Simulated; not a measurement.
Values for one crystal, relaxed and computed with an electronic-structure code at the PBEsol level (PAW); other levels are named.

| Property | Result |
|---|---|
| Volume per atom | 16.39 Å³ |
| Electronic character | metallic (no gap) |
| Bulk modulus (Birch–Murnaghan fit) | 148 GPa |
| Formation energy from the elements (no fitted shifts) | -0.56 eV/atom |
| Elastic constants (relaxed ions, GPa) | C11 = 289, C12 = 77.7, C44 = 1.0 |
| Mechanical stability | marginal (the smallest eigenvalue of C is near zero) |
| Gap with spin–orbit coupling | none (metallic) |

### Question
Pick the material that matches.
(A) ZrRu, rock salt
(B) BePt, nearly CsCl type
(C) AlPd, P2_13 (Al on 4a, Pd on 4a)
(D) AlPt, rock salt

### Answer
D, AlPt, rock salt

Space group Fm-3m (rock salt). The start of the workflow was typed in or built on a structure type; neither database checked (COD, Materials Project) lists it. Its standing as an ambient phase is unchecked. The cell was relaxed with PBEsol under the symmetry of its start; whether a distortion lowers the energy is not shown. No spin polarisation was allowed. As this level gives no gap, shear constants depend on the k-mesh and smearing (Fermi–Dirac, 0.1 eV here). The references are the lowest solids computed at this level, not always the standard phases. Spin–orbit coupling is left out wherever it is not named.

Potentials: the earlier of the program's two PAW sets. The files were generated under PBE; for other functionals the program regenerates the frozen cores, and for LDA and PBEsol the local potential too.
